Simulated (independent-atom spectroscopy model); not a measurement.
# Photoelectron survey of Nb

Material: Nb, density 8.57 g/cm³ (nominal value). Peak areas are calculated for a homogeneous solid (computed cross sections, dipole angular factors, TPP-2M paths, tabulated binding energies of the elements, no chemical shifts). The TPP-2M gap parameter is set to 0, which shortens the paths if the solid is an insulator. Listed are full shells bound by more than 14 eV, with kinetic energy above 150 eV and area above 1 % of the strongest (a doublet is listed only if both partners pass the cuts on binding and kinetic energy, and then whole if its stronger partner passes 1 %); Auger lines and the 2s levels of N, O and F are left out, and shallow levels are bands in real solids.

Input settings:

```yaml
task: "xps"
elements: ["Nb"]
counts: [1]
density: 8.57   # g/cm^3
photon_energy: 1486.7   # eV
source_analyser_angle: 54.7   # deg
valence_electrons: 5
tpp_gap_parameter: 0.0   # eV
```

Conditions: photon energy 1486.7 eV, 54.7° between source and analyser.

```tsv
binding energy (eV)	assignment	relative intensity
30.8	Nb 4p3/2	16.7
32.6	Nb 4p1/2	8.7
56.4	Nb 4s	8.6
202.3	Nb 3d5/2	95.0
205.0	Nb 3d3/2	65.4
360.6	Nb 3p3/2	100.0
376.1	Nb 3p1/2	50.6
466.6	Nb 3s	37.7
```
